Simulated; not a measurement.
Given:

Starting cell, TiSi$_{2}$ (C54 type, space group Fddd):

```xyz
6
Lattice="0.0000 4.1323 4.2827 2.4031 0.0000 4.2827 2.4031 4.1323 0.0000" Properties=species:S:1:pos:R:3 pbc="T T T"
Si     2.4031     5.4796     4.2827
Si     2.4031     2.7851     4.2827
Si     3.6047     4.8512     6.4240
Si     3.6047     7.5458     6.4240
Ti     0.0000     0.0000     0.0000
Ti     1.2016     2.0662     2.1413
```

In each cell atom 6 (Ti, nearest neighbour Si at 2.558 Å; its periodic images, 4.8 Å or more away, move with it) moves by s·(0.707, 0.707, 0.000) (along Cartesian [110]), the rest being held.

Method: PBE (plane waves to 420 eV, PAW, scalar-relativistic). k mesh 10×10×10 (Γ-centred), Fermi-Dirac smearing 0.05 eV. Energies are smeared free energies. Left out: 2 of 11 points, with atoms too close for the PAW data. With partly filled bands, energies and forces of such displacements shift with the k mesh and the smearing. TiSi2 is run without spin polarisation. TiSi2 was relaxed with its symmetry unable to fall. The zero of ΔE is the undisplaced structure.

The scan covers s from -0.616 to 0.616 Å in 9 points.

Task: Is this a single well or a double well?

Result: A single well with its minimum at or next to zero displacement.

Task: Is the energy the same for equal positive and negative displacements?

Result: Even: the same for both signs. With its periodic images moving along, the atom's site symmetry in this cell is 222.

Task: What force acts on the atom along the line at s = -0.616 Å?

Result: 8.62 eV/Å.

Task: What is the force constant k = d²E/ds² of this move at s = 0?

Result: 10.8 eV/Å².

(A displaced cell: forces are minus the slopes of the energy, force constants its curvatures, and phonons follow from these.)
